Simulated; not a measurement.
MgSe (zinc blende, space group No. 216), plane-wave PAW r²SCAN: ε∞ = 4.24, cell volume 52.58 Å³. Infrared-active transverse modes:

```json
[
 {"ω_TO (cm⁻¹)": "272.5", "oscillator strength S_xx (e²/amu)": "0.1930"}
]
```

Task: Compute the static dielectric constant.

Result: Each mode adds (4.921e7/V) S/ω²: 2.43. So ε0 = 6.67.

Task: What LO frequency does the Lyddane–Sachs–Teller relation give?

Result: ω_LO = ω_TO √(ε0/ε∞) = 342 cm⁻¹.

Space group F-43m (zinc blende). A made-up cell: these elements were put on the sites of a structure type; the Crystallography Open Database copy checked does not list it. COD files the formula under space group No. 225, so this cell is another polymorph or a model. Whether it is the stable phase at ambient conditions was not checked. The r²SCAN relaxation kept the symmetry of its start; phonons on a q-mesh show no instability. Spin–orbit coupling is left out wherever it is not named.

Potentials: the later of the program's two PAW sets.
